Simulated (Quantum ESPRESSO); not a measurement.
**Band energies of LiAlH₄**

```
LiAlH4
1.0
    3.20027    -5.21327     0.00000
    3.20027     5.21327     0.00000
   -3.14198     0.00000     3.24745
H Li Al
8 2 2
Direct
  0.62130   0.03606   0.32520
  0.37870   0.96394   0.67480
  0.96394   0.37870   0.17480
  0.03606   0.62130   0.82520
  0.79130   0.70132   0.18202
  0.20870   0.29868   0.81798
  0.29868   0.20870   0.31798
  0.70132   0.79130   0.68202
  0.36135   0.63865   0.75000
  0.63865   0.36135   0.25000
  0.87650   0.12350   0.75000
  0.12350   0.87650   0.25000
```

norm-conserving PBEsol (Quantum ESPRESSO, 74 Ry, scalar-relativistic); path XΓY,LΓZ,NΓM,RΓ; energies in eV from the valence-band maximum.

```csv
k (1/Å),point,band 6,band 7,band 8,band 9,band 10,band 11,band 12,band 13
0.00,X,-3.12,-1.72,-1.19,-0.73,-0.53,4.16,4.96,5.01
0.25,,-2.91,-1.95,-1.18,-1.05,-0.48,4.20,4.99,5.38
0.75,Γ,-2.11,-2.02,-1.92,-1.68,0.00,3.70,4.44,4.90
1.13,,-2.69,-2.10,-1.64,-1.29,-0.29,4.08,4.77,5.53
1.31,,-2.97,-1.93,-1.18,-1.06,-0.58,4.01,4.82,5.24
1.50,Y,-3.12,-1.77,-1.17,-0.92,-0.59,3.90,4.77,5.06
1.50,L,-3.38,-2.87,-2.87,-1.35,-1.35,4.02,4.02,6.92
1.89,,-2.94,-2.80,-2.54,-1.85,-0.77,4.45,5.68,5.97
2.08,,-2.64,-2.49,-2.39,-1.49,-0.49,5.01,5.09,5.19
2.47,Γ,-2.11,-2.02,-1.92,-1.68,0.00,3.70,4.44,4.90
2.85,,-2.69,-2.10,-1.64,-1.29,-0.29,4.08,4.77,5.53
3.04,,-2.97,-1.93,-1.18,-1.06,-0.58,4.01,4.82,5.24
3.23,Z,-3.12,-1.77,-1.17,-0.92,-0.59,3.90,4.77,5.06
3.23,N,-3.43,-2.90,-2.90,-1.27,-1.27,3.94,3.94,7.10
3.62,,-3.00,-2.79,-2.59,-1.73,-0.82,4.50,5.68,6.33
3.82,,-2.62,-2.53,-2.49,-1.40,-0.55,5.12,5.22,5.40
4.21,Γ,-2.11,-2.02,-1.92,-1.68,0.00,3.70,4.44,4.90
4.61,,-2.78,-1.10,-0.69,-0.61,-0.11,3.81,4.12,6.13
4.81,M,-2.89,-0.57,-0.41,-0.35,-0.27,4.03,4.06,5.87
4.81,R,-3.12,-1.72,-1.19,-0.73,-0.53,4.16,4.96,5.01
4.96,,-3.04,-1.83,-1.09,-0.90,-0.54,4.19,4.98,5.12
5.26,,-2.59,-2.09,-1.67,-1.34,-0.18,4.13,4.80,5.10
5.56,Γ,-2.11,-2.02,-1.92,-1.68,0.00,3.70,4.44,4.90
```

The PBEsol gap is indirect, 3.67 eV, from Γ to 33 % of the way from Γ to M; the smallest direct gap is 3.69 eV.

Geometry of the Materials Project entry, not relaxed at this level.

The structure is a Materials Project entry; no match was found in the copy of COD used, and its stability was not checked.
